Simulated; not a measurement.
A relaxed structure of Be. Space group P6₃/mmc (No. 194), hcp (Mg type). All values below come from r2SCAN (plane waves to 500 eV, PAW, scalar-relativistic).

```cif
data_Be2
_chemical_formula_sum 'Be2'
_space_group_name_H-M_alt 'P 1'
_space_group_IT_number 1
_cell_length_a 2.26312
_cell_length_b 2.26312
_cell_length_c 3.56311
_cell_angle_alpha 90.000
_cell_angle_beta 90.000
_cell_angle_gamma 120.000
loop_
_space_group_symop_operation_xyz
  'x, y, z'
loop_
_atom_site_label
_atom_site_type_symbol
_atom_site_fract_x
_atom_site_fract_y
_atom_site_fract_z
_atom_site_occupancy
Be1 Be 0.33333 0.66667 0.25000 1
Be2 Be 0.66667 0.33333 0.75000 1
```

| Item | Value |
|---|---|
| Volume per atom | 7.90 Å³ |
| Band gap | zero (metallic) |
| Density of states at the Fermi level | about 0.037 states/eV/atom (0.05 eV Fermi–Dirac broadening, 23×23×13 k-mesh) |
| Shortest distances | Be–Be 2.21 Å |
| k-mesh | 23×23×13 |

No spin polarisation in the result.

The run could not lose the symmetry of its start.

It was reached from a disturbed copy of a Im-3m (No. 229) cell (bcc (W type)), against which it lies -0.10 eV/atom.
